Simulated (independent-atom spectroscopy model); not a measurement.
X-ray reflectivity of MoS₂ / SnO₂ / GaAs

Calculated: specular X-ray reflectivity by Parratt recursion with Névot-Croce roughness and Henke factors; no beam divergence or background; θ is the grazing angle of incidence, not 2θ. Photon energy 8047.8 eV; layers from the top.

```tsv
layer	density (g/cm³)	thickness (nm)	roughness of its top (nm)
MoS₂	4.63	2.45	0.11
SnO₂	6.92	1.82	0.59
GaAs	5.32	substrate	0.6
```

(θ (°), log₁₀ R): (0.100, -0.02), (0.150, -0.03), (0.200, -0.04), (0.250, -0.06), (0.300, -0.13), (0.350, -0.79), (0.400, -1.13), (0.450, -1.38), (0.500, -1.60), (0.550, -1.80), (0.600, -2.00), (0.650, -2.20), (0.700, -2.40), (0.750, -2.61), (0.800, -2.83), (0.850, -3.07), (0.900, -3.33), (0.950, -3.60), (1.000, -3.86), (1.050, -4.03), (1.100, -4.06), (1.150, -4.00), (1.200, -3.92), (1.250, -3.85), (1.300, -3.81), (1.350, -3.78), (1.400, -3.78), (1.450, -3.79), (1.500, -3.82), (1.550, -3.85), (1.600, -3.90), (1.650, -3.96), (1.700, -4.02), (1.750, -4.10), (1.800, -4.17), (1.850, -4.25), (1.900, -4.33), (1.950, -4.41), (2.000, -4.49), (2.050, -4.56)

The reflectivity stays below one half from 0.35° on. Away from its ends the grid shows 1 minimum deeper than 0.02 in log₁₀ R, and log₁₀ R is -4.6 at 2.05°.
